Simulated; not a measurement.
WN:
```
WN
1.0
    2.86479     0.00000     0.00000
   -1.43240     2.48098     0.00000
    0.00000     0.00000     2.90782
N W
1 1
Direct
  0.00000   0.00000   0.00000
  0.33333   0.66667   0.50000
```

Relaxed with PBE. Special points in fractions of this cell's reciprocal vectors: Γ (0.000, 0.000, 0.000); M (0.500, 0.000, 0.000); K (0.333, 0.333, 0.000); A (0.000, 0.000, 0.500); L (0.500, 0.000, 0.500); H (0.333, 0.333, 0.500).

**Question.** List the band energies nearest the Fermi level at these points for the unnamed program at the PBE level (PAW).

**Answer.** In eV from the Fermi level; about four levels below and three above (degenerate sets whole), none deeper than 8.9 eV; … stands for higher levels left out; points with the same levels are listed once.

```csv
k,below,above
Γ,-6.29 -5.96 -5.96 -4.56,1.20 1.41 1.41
M,-7.14 -5.47 -4.46,0.45 2.25 3.09
K,-7.06 -1.66 -1.48 -0.01,0.25 5.42 …
A,-5.09 -5.09 -2.24 -2.24 -0.01,1.55 1.55 …
L,-7.89 -7.15 -2.25,2.28 3.07 3.13
H,-8.17 -5.56 -2.42,2.37 2.50 4.45
```

Space group P-6m2. The workflow started from an entry of the Crystallography Open Database (COD), which files this formula under 2 space groups. Its standing as an ambient phase is unchecked. The PBE relaxation kept the symmetry of its start; whether a distortion lowers the energy is not shown. No spin polarisation was allowed. With an odd number of electrons in the cell and no spin polarisation, the count alone makes it a metal. Spin–orbit coupling is left out wherever it is not named.

Potentials: the later of the program's two PAW sets.
